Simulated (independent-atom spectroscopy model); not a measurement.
**Ti₃GeC₂: microprobe k-ratios**

Material: Ti₃GeC₂, density 5.41 g/cm³ (from a DFT-relaxed cell). k-ratios are calculated against notional pure-element standards by Monte Carlo with 8000 tracks; absorption is included, secondary fluorescence is not, and H to Be give no line. Absorption of lines under 1 keV comes from tables that are poor there, so their k-ratios are uncertain by tens of per cent; lines near an edge of the matrix are ill-defined too.

Beam 20 keV at normal incidence, take-off angle 40°.

| line | mass share (%) | k-ratio | k / mass fraction | escaping fraction | mean depth (nm) |
| --- | --- | --- | --- | --- | --- |
| Ti Kα | 59.8 | 0.583 | 0.97 | 0.94 | 480 |
| Ge Lα | 30.2 | 0.171 | 0.57 | 0.36 | 560 |
| C Kα | 10.0 | 0.0320 | 0.32 | 0.07 | 600 |

Run: 1.1 s of CPU time on 1 thread of Intel(R) Xeon(R) Processor @ 2.60GHz (shared host), peak memory 0.87 GiB. The time includes the standards where they had not yet been cached.
